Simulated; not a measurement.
Here is an unrelaxed guess for SbSe2.

This is a two-dimensional sheet: the third axis spans vacuum and isn't periodic.

```
CELL_PARAMETERS angstrom
4.11662 0.00000 0.00000
-2.05831 3.56510 0.00000
0.00000 0.00000 18.00000
ATOMIC_POSITIONS crystal
Sb 0.00000 0.00000 0.50000
Se 0.33333 0.66667 0.40849
Se 0.66667 0.33333 0.59151
```

Level of theory: DFT PBE, scalar-relativistic, plane waves, PAW. Plane waves to 420 eV, a k mesh through Γ of 6×6×1 on the computed 3-atom cell and Gaussian smearing (0.10 eV); no spin polarisation.

The zero of energy is the elements' standard structures at the same level; no fitted shifts are applied.

Problem. What does a single point on this coarse mesh give?

Solution. The largest force is 0.40 eV/Å, and the energy is −0.08 eV/atom against the elements. The shortest distance is 2.89 Å.

Problem. How much does it gain on relaxing, and where does it end?

Solution. Relaxing gains under 0.1 eV/atom (the start's value is from the coarse mesh, so the gain is rough) in 10 ionic steps and ends at −0.14 eV/atom on the finer mesh. The symmetry stays p-3m1 (No. 72). The area per atom shrinks by 10.9 %, from 4.9 to 4.4 Å². The shortest distance goes from 2.89 Å (Sb–Se) to 2.80 Å (Sb–Se). In-plane cell: a = 3.886 Å, b = 3.886 Å, γ = 120.0°, thickness 3.34 Å between the outermost nuclei. Sb at height 1.67 Å has 6 Se at 2.80 Å; Se at height 0.00 Å has 3 Sb at 2.80 Å.

The last run used a 12×12×1 mesh for its 3-atom cell and Gaussian smearing of 0.10 eV. Spin–orbit coupling, which can matter for Sb, is left out. An odd number of electrons in the primitive cell allows no gap without spin; a larger cell or a magnetic state could open one. The cell is a metal run without spin; a magnetic state may lie lower. The reference form of Se is held partly by dispersion forces, which this level lacks. The relaxation can't lower the symmetry of the start. A later test with randomly moved atoms came back to the same energy, though modes that don't fit the test's cell weren't probed.

Wall times with 3 atoms in the input, where recorded: PBE single point, 2.1 s; PBE cell relaxation (2 runs), 12 to 24 s each. They ran on one thread of AMD EPYC 9R45 (Zen 5). Launch command: `dft run input.yaml --threads 1 --pin off --max-ram 2048MiB --backend cpu --events-out ev --progress --plain --runs-dir out`. Each time covers all that its run computed. The hosts were shared, and the program was a development build.
